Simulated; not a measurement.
The end point of a relaxation of TiB$_{2}$. These are r2SCAN (plane waves to 500 eV, PAW, scalar-relativistic) values and carry that method's errors.

```cif
data_B2Ti
_chemical_formula_sum 'Ti1 B2'
_space_group_name_H-M_alt 'P 1'
_space_group_IT_number 1
_cell_length_a 3.02491
_cell_length_b 3.02491
_cell_length_c 3.22380
_cell_angle_alpha 90.000
_cell_angle_beta 90.000
_cell_angle_gamma 120.000
loop_
_space_group_symop_operation_xyz
  'x, y, z'
loop_
_atom_site_label
_atom_site_type_symbol
_atom_site_fract_x
_atom_site_fract_y
_atom_site_fract_z
_atom_site_occupancy
Ti1 Ti 0.00000 0.00000 0.00000 1
B1 B 0.66667 0.33333 0.50000 1
B2 B 0.33333 0.66667 0.50000 1
```

**Question.** Determine the symmetry and give the standard cell with its independent sites.

**Answer.** Space group P6/mmm (No. 191); a = 3.0249 Å, b = 3.0249 Å, c = 3.2238 Å, α = 90.00°, β = 90.00°, γ = 120.00°

```
atom  site  symmetry       x       y       z
----  ----  --------  ------  ------  ------
Ti      1a     6/mmm  0.0000  0.0000  0.0000
B       2d      -6m2  0.3333  0.6667  0.5000
```

This is the AFLOW prototype AB2_hP3_191_a_d (C32, as in AlB2).

**Question.** Give the shortest distances between elements (the closest pairs, up to four, under 3.6 Å).

**Answer.** B–B 1.75 Å; B–Ti 2.38 Å; Ti–Ti 3.02 Å.

- Volume per atom: 8.52 Å³
- Band gap: no gap (metallic)
- Density of states at the Fermi level: about 0.11 states/eV/atom (0.05 eV Fermi–Dirac broadening, 18×18×14 k-mesh)

No spin polarisation in the result.

The run could not lose the symmetry of its start.

It was reached from a disturbed copy of a Fm-3m (No. 225) cell (fluorite type), against which it lies -1.77 eV/atom.

The first start was generated by placing the elements on the sites of a structure type. A measured structure of TiB2 has the same space group, P6/mmm (No. 191); the sites were not compared with it.
